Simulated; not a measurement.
The relaxed structure here is a generated cell of AlN: the first start was made by placing the elements on the sites of a structure type, and the end was not matched to a known phase here, so it may be hypothetical. Known forms of AlN include space group No. 186, 216.

A relaxed structure of AlN. These are PBE (plane waves to 420 eV, PAW, scalar-relativistic) values and carry that method's errors.

```cif
data_Al2N2
_chemical_formula_sum 'Al2 N2'
_space_group_name_H-M_alt 'P 1'
_space_group_IT_number 1
_cell_length_a 2.83987
_cell_length_b 2.83987
_cell_length_c 7.01094
_cell_angle_alpha 90.000
_cell_angle_beta 90.000
_cell_angle_gamma 120.000
loop_
_space_group_symop_operation_xyz
  'x, y, z'
loop_
_atom_site_label
_atom_site_type_symbol
_atom_site_fract_x
_atom_site_fract_y
_atom_site_fract_z
_atom_site_occupancy
Al1 Al 0.66667 0.33333 0.32670 1
N1 N 0.33333 0.66667 0.96134 1
N2 N 0.66667 0.33333 0.03866 1
Al2 Al 0.33333 0.66667 0.67330 1
```

Q: Determine the symmetry and give the standard cell with its independent sites.

A: Space group P-3m1 (No. 164); a = 2.8399 Å, b = 2.8399 Å, c = 7.0109 Å, α = 90.00°, β = 90.00°, γ = 120.00°

```
atom  site  symmetry       x       y       z
----  ----  --------  ------  ------  ------
Al      2d       3m.  0.6667  0.3333  0.3267
N       2d       3m.  0.6667  0.3333  0.0387
```

Q: Give the shortest distances between elements (the closest pairs, up to four, under 3.6 Å).

A: N–N 1.73 Å; Al–N 2.02 Å; Al–Al 2.84 Å.

The volume per atom comes out as 12.24 Å³. The band gap comes out as zero (metallic) and the density of states at the Fermi level comes out as about 0.28 states/eV/atom (0.05 eV Fermi–Dirac broadening, 19×19×7 k-mesh).

These values come from a calculation without spin polarisation, so they do not show whether the cell would be magnetic.

The run could not lose the symmetry of its start, so the end can be a saddle point.

It was reached from a disturbed copy of a P6₃mc (No. 186) cell (wurtzite type), against which it lies +2.46 eV/atom.
